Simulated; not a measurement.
An input:

Input:
```yaml
crystal:
  lattice:
    - [0.0, 3.7450001298, 3.7450001298]
    - [3.7450001298, 0.0, 3.7450001298]
    - [3.7450001298, 3.7450001298, 0.0]
  atoms:
    - { symbol: C, position: [0.0705473575, 0.7883579276, 0.0705473575] }
    - { symbol: C, position: [0.4616420724, 0.1794526425, 0.1794526425] }
    - { symbol: C, position: [0.0705473575, 0.0705473575, 0.7883579276] }
    - { symbol: C, position: [0.1794526425, 0.4616420724, 0.1794526425] }
    - { symbol: C, position: [0.0705473575, 0.0705473575, 0.0705473575] }
    - { symbol: C, position: [0.1794526425, 0.1794526425, 0.1794526425] }
    - { symbol: C, position: [0.7883579276, 0.0705473575, 0.0705473575] }
    - { symbol: C, position: [0.1794526425, 0.1794526425, 0.4616420724] }
kpoints:
  mp_grid: { grid: [7, 7, 7] }
basis: { xc_grid: 2 }
hamiltonian:
  xc: pbesol
  pseudopotentials: { kind: paw }
scf:
  occupations: { method: gaussian, width: 0.01 }
relax:
  f_tol: 0.002
  max_steps: 60
  cell: { stress_tol: 0.015 }
output: { eigenvalues: true }
```

Task: How many symmetry operations and irreducible k-points will the run report?

Result: 48 operations, 20 of 343 k-points.

Task: With a cutoff of 420 eV, how many plane waves at Γ?

Result: 2085.

It took roughly 9 core-seconds on shared server cores.

Space group Fd-3m. The start of the workflow was typed in or built on a structure type. Its sites differ from those of the usual phase in this space group: another stacking or structure type. The cell was relaxed with PBEsol under the symmetry of its start; its stability against distortions is not shown here.

Potentials: the later of the program's two PAW sets.

The program is a plane-wave DFT code.
